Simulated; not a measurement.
AcBi (CsCl-type structure)

Computed with an electronic-structure code (plane waves, PAW, 600 eV cutoff): r²SCAN, scalar-relativistic, no spin polarisation, 8×8×8 k-mesh, Gaussian smearing of 0.05 eV. The datasets are the program's generated set soft_2.

```cif
data_structure
_symmetry_space_group_name_H-M 'P 1'
_symmetry_Int_Tables_number 1
_cell_length_a 4.1811
_cell_length_b 4.1811
_cell_length_c 4.1811
_cell_angle_alpha 90.000
_cell_angle_beta 90.000
_cell_angle_gamma 90.000
_cell_volume 73.09
loop_
_atom_site_label
_atom_site_type_symbol
_atom_site_fract_x
_atom_site_fract_y
_atom_site_fract_z
_atom_site_occupancy
Ac1 Ac 0.00000 0.00000 0.00000 1
Bi1 Bi 0.50000 0.50000 0.50000 1
```

The start was a prototype's sites filled with these elements, not a measured cell.

The cell above was scaled in volume, its shape and atoms being fixed by the lattice's symmetry. Energies are counted from the cell above.

The cell is relaxed to zero pressure at this level.

```tsv
V (Å³/atom)	ΔE (meV/atom)	P from the stress (GPa)
35.085	9.58	2.16
35.816	2.34	1.02
36.547	0.00	0.00
37.278	2.11	-0.93
38.009	8.24	-1.76
39.106	24.15	-2.87
```

Question: Do the energies and the pressures agree? Compare −ΔE/ΔV between neighbouring points (1 meV/Å³ = 0.1602 GPa) with the mean of their pressures.

Answer: 
| interval (Å³/atom) | −ΔE/ΔV (GPa) | mean P (GPa) |
| --- | --- | --- |
| 35.09 to 35.82 | 1.6 | 1.6 |
| 35.82 to 36.55 | 0.5 | 0.5 |
| 36.55 to 37.28 | -0.5 | -0.5 |
| 37.28 to 38.01 | -1.3 | -1.3 |
| 38.01 to 39.11 | -2.3 | -2.3 |
They differ by 0.01 GPa at most.

Question: What do the two routes give for V0, B0 and B0′?

Answer: A third-order Birch–Murnaghan fit of the energies: V0 = 36.55 Å³/atom, B0 = 49 GPa, B0′ = 4.0. A polynomial of P in ln V, with B = −dP/d ln V at P = 0: V0 = 36.55 Å³/atom, B0 = 49 GPa, B0′ = 4.0.

B0·V0 = 48.6 GPa × 36.55 Å³ = 11.09 eV/atom sets the scale: near the minimum ΔE ≈ ½ B0 V0 x², with x = V/V0 − 1, and a pressure of 0.5 GPa squeezes the volume by about 1 %. At the ends of the curve: x = −4.0 % predicts 8.9 meV/atom and the run gives 9.6; x = +7.0 % predicts 27.0 meV/atom and the run gives 24.2. The curve is steeper than the parabola on the compressed side and flatter on the expanded side: the bulk modulus rises with pressure.

Scalar-relativistic only: spin–orbit splittings of the heavy atoms' levels are missing. The run is a metal.

Cost: 6 of the runs behind this (r2SCAN single point; inputs of 2 atoms) took 8.5 to 31 s of wall time each (median 9.2 s), on 2 threads (processor not recorded). The program was a development build.
